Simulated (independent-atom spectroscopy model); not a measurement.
Model calculation of the specular X-ray reflectivity by Parratt recursion with Névot-Croce roughness and Henke factors; no beam divergence or background; θ is the grazing angle of incidence, not 2θ. Photon energy 17479.3 eV (λ = 0.7093 Å).

Problem. A film of SiC lies on MgO (density 3.58 g/cm³, roughness 0.47 nm). What thickness, density and surface roughness give this curve?

(θ (°), log₁₀ R): (0.080, 0.00), (0.110, -0.01), (0.140, -1.56), (0.170, -1.48), (0.200, -2.04), (0.230, -2.86), (0.260, -2.76), (0.290, -2.76), (0.320, -3.13), (0.350, -3.84), (0.380, -3.83), (0.410, -3.65), (0.440, -3.85), (0.470, -4.49), (0.500, -4.97), (0.530, -4.50), (0.560, -4.51), (0.590, -4.95), (0.620, -6.23), (0.650, -5.47), (0.680, -5.20), (0.710, -5.42), (0.740, -6.26), (0.770, -6.77), (0.800, -5.97), (0.830, -5.96), (0.860, -6.40), (0.890, -7.31), (0.920, -6.79), (0.950, -6.58), (0.980, -6.76), (1.010, -7.24), (1.040, -7.41), (1.070, -7.21), (1.100, -7.24), (1.130, -7.49), (1.160, -7.75), (1.190, -7.76), (1.220, -7.76), (1.250, -7.89)

Solution. The curve was made with thickness 14.9 nm, density 2.8 g/cm³ and roughness 0.85 nm. In a fit the fringe spacing fixes the thickness, the fringe contrast the density (the film is lighter than the substrate, whose critical angle can dominate), and the decay at high angle the roughness. Three successive clear minima on this grid, from 0.77° to 1.04°, give λ/(2Δsin θ) ≈ 15 nm without a refraction correction.
